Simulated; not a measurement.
Si₃N₄ in space group P31c (No. 159; Pearson symbol hP28) at seven volumes, plane-wave PAW PBEsol, shape and atoms relaxed at each. One row is withheld.

```tsv
V (Å³/atom)	P (GPa)	gap on the k-mesh (eV)
9.575	24.67	4.65
9.891	?	?
10.207	7.27	4.59
10.522	0.00	4.55
10.838	-6.40	4.49
11.154	-12.00	4.28
11.469	-16.89	4.00
```

Task: Fit the shown pressures and predict the withheld one.

Result: Third-order Birch–Murnaghan: P = (3/2)B₀(x^(7/2) − x^(5/2))[1 + (3/4)(B′ − 4)(x − 1)] with x = (V₀/V)^(2/3). Least squares on the six rows gives V₀ = 10.523 Å³/atom, B₀ = 225.6 GPa, B′ = 3.17. At V = 9.891, x = 1.0422 and P = 15.40 GPa. The run itself gave 15.48 GPa.

Task: Do the same for the gap.

Result: A parabola in y = ln(V/V₀) gives E_g = 4.56 + (-3.6)y + (-30)y² eV; at y = -0.0619 that is 4.67 eV. The run gave 4.63 eV. A parabola is a rough model here: the computed gap falls slowly up to 10.838 Å³/atom and much faster beyond, and the fit wrongly puts the withheld gap above both of its neighbours.

The workflow started from a Materials Project entry (that database holds measured and hypothetical structures alike); the Crystallography Open Database files this formula in space group No. 159, but the cells were not matched. This is the α phase, which is made at high temperature and persists at ambient conditions, as does the β phase (space group No. 176). The PBEsol relaxation kept the symmetry of its start; whether a distortion lowers the energy is not shown.

Potentials: the earlier of the program's two PAW sets. The files were generated under PBE; for other functionals the program regenerates the frozen cores, and for LDA and PBEsol the local potential too.
